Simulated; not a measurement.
From formation energies to a reaction energy: Ga2B3Sb5

All numbers below come from DFT PBE, scalar-relativistic, plane waves, PAW. All cells share a 420 eV cutoff and Γ-centred k meshes spaced at most about 0.3 Å⁻¹ (about 0.25 or finer for metals, 2π included). No spin polarisation.

Formation energies are uncorrected and refer to the elements' standard structures at the same level.

These are static total energies at zero pressure. These runs have no spin–orbit coupling, which can matter for Sb.

A trial structure of Ga2B3Sb5 (reached from: Ga and B ordered on zinc blende sites; relaxed: space group I-4m2 (No. 119), a = 3.960 Å, c = 28.705 Å) has a formation energy of 0.284 eV/atom. At its composition the lowest mixture among the elements and 3 reference phases computed alike (others may be missing) consists of these:

| phase | source | ΔE_f (eV/atom) |
| --- | --- | --- |
| B (solid) | element | 0.000 |
| Sb (solid) | element | -0.002 |
| GaSb (F-43m) | COD | -0.166 |

The lowest database cell of Sb (-0.002) lies slightly below the reference, hence the non-zero entry.

Problem. Write the balanced decomposition and find its energy per atom, per formula unit and per mole of formula units.

Solution. Balancing Ga, B and Sb gives Ga2B3Sb5 → 3 B + 3 Sb + 2 GaSb. The left side holds 10 atoms, and the products take 3/10 (B), 3/10 (Sb) and 4/10 (GaSb) of them. The mixture therefore lies at 3/10 × (0.000) + 3/10 × (-0.002) + 4/10 × (-0.166) = -0.067 eV/atom. The reaction energy is -0.067 − (0.284) = -0.351 eV/atom. Times 10 atoms that is -3.510 eV per Ga2B3Sb5, and times 96.485 it is -339 kJ per mole of Ga2B3Sb5. Decomposition is downhill, so the trial structure is unstable against this mixture.
